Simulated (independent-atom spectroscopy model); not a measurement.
## X-ray reflectivity of Nb / Si

Calculated: specular X-ray reflectivity by Parratt recursion with Névot-Croce roughness and Henke factors; no beam divergence or background; θ is the grazing angle of incidence, not 2θ. Photon energy 6930.3 eV; layers from the top.

```tsv
layer	density (g/cm³)	thickness (nm)	roughness of its top (nm)
Nb	8.5	14.4	0.18
Si	2.33	substrate	0.96
```

(θ (°), log₁₀ R): (0.100, -0.02), (0.150, -0.02), (0.200, -0.03), (0.250, -0.04), (0.300, -0.06), (0.350, -0.09), (0.400, -0.13), (0.450, -0.23), (0.500, -0.50), (0.550, -1.18), (0.600, -1.71), (0.650, -1.38), (0.700, -1.39), (0.750, -1.64), (0.800, -2.11), (0.850, -2.57), (0.900, -2.37), (0.950, -2.19), (1.000, -2.21), (1.050, -2.38), (1.100, -2.69), (1.150, -3.00), (1.200, -3.00), (1.250, -2.86), (1.300, -2.82), (1.350, -2.90), (1.400, -3.06), (1.450, -3.27), (1.500, -3.39), (1.550, -3.38), (1.600, -3.34), (1.650, -3.34), (1.700, -3.42), (1.750, -3.54), (1.800, -3.65), (1.850, -3.72), (1.900, -3.73), (1.950, -3.74), (2.000, -3.77), (2.050, -3.82), (2.100, -3.90), (2.150, -3.97), (2.200, -4.02), (2.250, -4.05), (2.300, -4.07), (2.350, -4.11), (2.400, -4.16), (2.450, -4.21), (2.500, -4.26), (2.550, -4.30), (2.600, -4.33), (2.650, -4.37), (2.700, -4.40), (2.750, -4.44), (2.800, -4.48), (2.850, -4.52), (2.900, -4.56), (2.950, -4.59), (3.000, -4.63), (3.050, -4.66)

The reflectivity stays below one half from 0.5° on. Away from its ends the grid shows 4 minima deeper than 0.02 in log₁₀ R, and log₁₀ R is -4.7 at 3.05°.
